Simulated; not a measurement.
**Settings compared: LaIn$_{2}$Rh**

The input file (plane waves):

```yaml
crystal:
  lattice:
    - [4.46845, 0.0, 0.0]
    - [2.234225, -5.147234, 0.0]
    - [0.0, 0.0, -8.040355]
  atoms:
    - { symbol: La, position: [0.06674, 0.86652, 0.75] }
    - { symbol: La, position: [0.93326, 0.13348, 0.25] }
    - { symbol: In, position: [0.35494, 0.29012, 0.94915] }
    - { symbol: In, position: [0.64506, 0.70988, 0.44915] }
    - { symbol: In, position: [0.64506, 0.70988, 0.05085] }
    - { symbol: In, position: [0.35494, 0.29012, 0.55085] }
    - { symbol: Rh, position: [0.7854, 0.4292, 0.75] }
    - { symbol: Rh, position: [0.2146, 0.5708, 0.25] }
  symmetry: { tolerance: 0.0003 }
kpoints:
  mp_grid: { grid: [5, 5, 3], shift: [0, 0, 0] }
magnetization:
  spin_polarized: false
scf:
  occupations: { method: fermi_dirac }
hamiltonian:
  pseudopotentials: { kind: paw }
  xc: r2scan
basis:
  ecutwfc: 500
output:
  forces: true
  stress: true
  eigenvalues: true
relax:
  max_steps: 40
  cell: {}
```

The command:

```bash
dft run input.yaml --threads 1 --pin off --max-ram 2560MiB --backend cpu --events-out ev --progress --plain --runs-dir out
```

Origin of the cell: a known structure type with other elements, at an estimated volume, so it need not be a known compound.

The smearing width isn't typed, so it takes its default of 0.1 eV.

Output of this run (shortened):

```
Pseudopotentials: kind: paw
Pseudopotential: La, paw, valence charge 11, recommended cutoff 500 eV (meta_gga), La.paw
Pseudopotential: In, paw, valence charge 13, recommended cutoff 500 eV (meta_gga), In.paw
Pseudopotential: Rh, paw, valence charge 17, recommended cutoff 500 eV (meta_gga), Rh.paw
Functional definition: r2SCAN
  exchange = r2scan_x(k0 = k0, k1 = k1, a1 = a1)
  correlation = r2scan_c
Crystal: 8 atoms, lattice volume = 184.929 Å³
Basis set: ecut = 500 eV, 4703 PW (Γ), exchange–correlation on 144×180×240 points (64 copies of the dense FFT grid, shifted against one another)
Bands: 65, of which v1, the nominal top of the filled ones, is band 54 counted from 1 (53 counted from 0)
Symmetry: 8 space group operations
[… 11 lines left out …]
Initial density: superposition of atomic densities (neutral atoms: chi_scale 0, normalization atom), corrected by the library's trained network
Functional: x = r2scan, c = r2scan; τ floored in thin density (d = 2e-4 eV/Å³)
SCF iter   1: F=—  HF=-47813.244713 eV  Δρ=1.17e-2  dr2=4.81e-1  dr2_τ=5.27e-2
SCF iter   2: F=—  HF=-47813.338531 eV  Δρ=6.05e-3  dr2=8.12e-2  dr2_τ=1.32e-2
SCF iter   3: F=—  HF=-47813.332196 eV  Δρ=2.68e-3  dr2=3.47e-2  dr2_τ=5.11e-4
SCF iter   4: F=—  HF=-47813.328093 eV  Δρ=9.09e-4  dr2=2.70e-3  dr2_τ=9.68e-5
SCF iter   5: F=—  HF=-47813.328281 eV  Δρ=5.17e-4  dr2=1.19e-3  dr2_τ=4.17e-5
SCF iter   6: F=—  HF=-47813.328254 eV  Δρ=1.08e-4  dr2=3.95e-5  dr2_τ=1.11e-6
SCF iter   7: F=—  HF=-47813.328140 eV  Δρ=5.01e-5  dr2=8.38e-6  dr2_τ=2.31e-7
SCF iter   8: F=—  HF=-47813.328143 eV  Δρ=2.20e-5  dr2=1.67e-6  dr2_τ=8.50e-8
SCF iter   9: F=-47813.328143 eV  HF=-47813.328143 eV  Δρ=4.00e-6  dr2=4.84e-8  dr2_τ=8.19e-10
relax step   1: F+E_penalty+E_count = -47813.328143 eV  Δ(F+E_penalty+E_count) = +0.000e0 eV  max|allowed force component| = 2.895e-1 eV/Å  Δτ_max = 0.0000 Å  P = +0.046 GPa  Ω = 184.929 Å³ […]
relax step   2: F+E_penalty+E_count = -47813.355942 eV  Δ(F+E_penalty+E_count) = -2.780e-2 eV  max|allowed force component| = 4.583e-1 eV/Å  Δτ_max = 0.0846 Å  P = -0.159 GPa  Ω = 186.895 Å³ […]
relax step   3: F+E_penalty+E_count = -47813.403633 eV  Δ(F+E_penalty+E_count) = -4.769e-2 eV  max|allowed force component| = 6.642e-2 eV/Å  Δτ_max = 0.0709 Å  P = +0.716 GPa  Ω = 184.738 Å³ […]
relax step   4: F+E_penalty+E_count = -47813.408738 eV  Δ(F+E_penalty+E_count) = -5.105e-3 eV  max|allowed force component| = 2.857e-2 eV/Å  Δτ_max = 0.0147 Å  P = -0.160 GPa  Ω = 186.253 Å³ […]
relax step   5: F+E_penalty+E_count = -47813.409274 eV  Δ(F+E_penalty+E_count) = -5.357e-4 eV  max|allowed force component| = 5.528e-3 eV/Å  Δτ_max = 0.0044 Å  P = -0.009 GPa  Ω = 186.020 Å³ […]
relax step   6: F+E_penalty+E_count = -47813.409474 eV  Δ(F+E_penalty+E_count) = -2.004e-4 eV  max|allowed force component| = 5.622e-3 eV/Å  Δτ_max = 0.0000 Å  P = -0.008 GPa  Ω = 186.020 Å³  stress off target by 3.72e-2 GPa […]
SCF 6 converged in 7 iterations: F = -47813.409474 eV  dr2 = 6.96e-11
basis re-selected at this cell: Δ(F+E_penalty+E_count) = -2.004e-4 eV, ΔP = +0.000 GPa vs the last step (what re-selecting the basis moved, of the pressure what is left beyond the Pulay corre […]
SCF converged after 7 iterations
Free energy (F): -47813.409474 eV
Harris-Foulkes:  -47813.409474 eV  (|F-HF|=2.18e-11)
Internal energy: -47813.298238 eV  (E = F + TS)
E sigma→0 (E₀):  -47813.353856 eV
Entropy (-TS):   -0.111237 eV (-13.905 meV/atom)
Fermi energy:    13.738362 eV
--- Per-component energies (eV) ---
  E_band       = -468.135779
  E_kinetic    = 2512.850409
  E_local      = -9805.339632  (includes V_loc(G=0)·N_el)
  E_nonlocal   = 2372.886274
  E_hartree    = 3837.492257
  E_xc         = -1505.526499
  E_vxc        = -1383.285418  (∫ρ·V_xc dr)
  E_paw        = -34823.912685  (= ΣΔE_a)
  E_vpaw       = -1930.344641  (= ΣTr[D̂ρ^β])
  E_aug_tail   = 0.001308  (compensation charges beyond the density's cutoff)
  E_vtau       = 90.111841  (kinetic-family band-sum trace: ∫τ·v_τ [+ j·A + Jᵃ·Aᵃ] dr)
  E_ewald      = -10405.008960
  E_core_change = 3.259289  (= ΣΔE_core)
  E_smearing   = -0.111237  (= −TS)
  Σ components = -47813.409474   (vs F -47813.409474, Δ=0.00e0)
--- Forces (eV/Å), atoms counted from 1 ---
  atom   1  La     0.000000     0.005622    -0.000000
  atom   2  La    -0.000000    -0.005622     0.000000
  atom   3  In     0.000000    -0.004175     0.002078
  atom   4  In    -0.000000     0.004175     0.002078
  atom   5  In    -0.000000     0.004175    -0.002078
  atom   6  In     0.000000    -0.004175    -0.002078
  atom   7  Rh     0.000000     0.002665    -0.000000
  atom   8  Rh    -0.000000    -0.002665     0.000000
  max |Σ_I F_I| component: 2.39e-18 eV/Å
--- Stress (GPa, compression-positive) ---
        0.037212       0.000000       0.000000
        0.000000      -0.029055       0.000000
        0.000000       0.000000      -0.033327
  P = ⅓ Tr σ = -0.0084 GPa (-0.084 kbar)
--- Relaxed structure (5 steps of the walk, 5 accepted, 1 SCFs on fresh bases) ---
  F+E_penalty+E_count = -47813.409474 eV   max|allowed force component| = 5.622e-3 eV/Å   (the final SCF, on the basis selected at the relaxed cell)
  cell:  # Å, volume = 186.0203 Å³
    - [4.512946, 0.0, 0.0]
    - [2.256473, -5.080276, 1.114e-18]
    - [0.0, 1.741e-18, -8.113585]
  atoms:
    - { symbol: La, position: [0.059551, 0.880898, 0.750000] }
    - { symbol: La, position: [0.940449, 0.119102, 0.25] }
    - { symbol: In, position: [0.349039, 0.301922, 0.951467] }
    - { symbol: In, position: [0.650961, 0.698078, 0.451467] }
    - { symbol: In, position: [0.650961, 0.698078, 0.048533] }
    - { symbol: In, position: [0.349039, 0.301922, 0.548533] }
    - { symbol: Rh, position: [0.795122, 0.409756, 0.750000] }
    - { symbol: Rh, position: [0.204878, 0.590244, 0.25] }
```

The same input was run again with these changes:

1. `scf.algorithm` default → direct_min; `scf.occupations.method` fermi_dirac → methfessel_paxton; `scf.occupations.width` default → 0.005; `scf.initial_density.chi_scale` default → 0.1
2. `scf.n_extra_bands` default → 4
3. `accuracy` default → low
4. `scf.occupations` { method: fermi_dirac } → { method: methfessel_paxton, width: 5.0 }; `scf.max_iter` default → 50

```json
{"run": "base", "end": "converged", "SCF iterations": "47", "volume (Å³/atom)": "23.25", "max force component (eV/Å)": "0.006", "moment (μB)": "–", "ΔE(σ→0) (meV/atom)": "0"}
{"run": "1", "end": "converged", "SCF iterations": "48", "volume (Å³/atom)": "23.24", "max force component (eV/Å)": "0.007", "moment (μB)": "–", "ΔE(σ→0) (meV/atom)": "0.76"}
{"run": "2", "end": "converged", "SCF iterations": "47", "volume (Å³/atom)": "23.25", "max force component (eV/Å)": "0.006", "moment (μB)": "–", "ΔE(σ→0) (meV/atom)": "0.00"}
{"run": "3", "end": "converged", "SCF iterations": "47", "volume (Å³/atom)": "23.25", "max force component (eV/Å)": "0.006", "moment (μB)": "–", "ΔE(σ→0) (meV/atom)": "0.05"}
{"run": "4", "end": "converged", "SCF iterations": "67", "volume (Å³/atom)": "25.08", "max force component (eV/Å)": "0.003", "moment (μB)": "–", "ΔE(σ→0) (meV/atom)": "494.30"}
```

Energies are compared only where functional, datasets, charge and starting cell are the same.


Not properties of the system: run 4 (a smearing of electronvolts).

Caveats of the base run: no moments, though an odd count or open d shells may carry them; no spin-orbit coupling, though heavy elements are present; the k mesh is coarse if the cell is a metal; the relaxation held the start's symmetry, so the end may be a saddle point.

Run 4: wide smearing.

The base run took 3 min on 1 thread of Intel(R) Xeon(R) Platinum 8259CL CPU @ 2.50GHz (Skylake/Cascade Lake), with other jobs on the host, peak memory 1.1 GiB, from the program's own first density.
